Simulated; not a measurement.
Au:
```yaml
crystal:
  lattice:
    - [0.00000, 3.01329, 3.01329]
    - [3.01329, 0.00000, 3.01329]
    - [3.01329, 3.01329, 0.00000]
  atoms:
    - { symbol: Au, position: [0.00000, 0.00000, 0.00000] }
    - { symbol: Au, position: [0.25000, 0.25000, 0.25000] }
```

Relaxed with PBEsol. Special points in fractions of this cell's reciprocal vectors: Γ (0.000, 0.000, 0.000); X (0.500, 0.000, 0.500); U (0.625, 0.250, 0.625); K (0.375, 0.375, 0.750); L (0.500, 0.500, 0.500); W (0.500, 0.250, 0.750).

**Question.** List the band energies nearest the Fermi level at these points for DFT-PBEsol with PAW potentials.

**Answer.** In eV from the Fermi level; about four levels below and three above (degenerate sets whole), none deeper than 8.9 eV; … stands for higher levels left out; points with the same levels are listed once.

```json
[
 {"k": "Γ", "below": "-2.34 -2.34 -2.34 -1.22 -1.22", "above": "8.96 9.88 …"},
 {"k": "X", "below": "-2.84 -2.84 -1.20 -1.20", "above": "0.31 0.31 3.69 3.69"},
 {"k": "U", "below": "-2.90 -2.84 -1.12 -0.94", "above": "0.01 0.40 2.19"},
 {"k": "L", "below": "-1.38 -1.38 -1.04 -0.31", "above": "6.92 6.92 …"},
 {"k": "W", "below": "-2.99 -2.99 -0.96 -0.96", "above": "0.29 0.29 2.79 2.79"}
]
```

Space group Fd-3m (diamond). The start of the workflow was typed in or built on a structure type; neither database checked (COD, Materials Project) lists it. It is not the phase usual at ambient conditions (space group No. 225). Symmetry was held in the PBEsol relaxation. At this level the phase is mechanically unstable. Spin–orbit coupling is left out wherever it is not named.

Potentials: the earlier of the program's two PAW sets. The files were generated under PBE; for other functionals the program regenerates the frozen cores, and for LDA and PBEsol the local potential too.
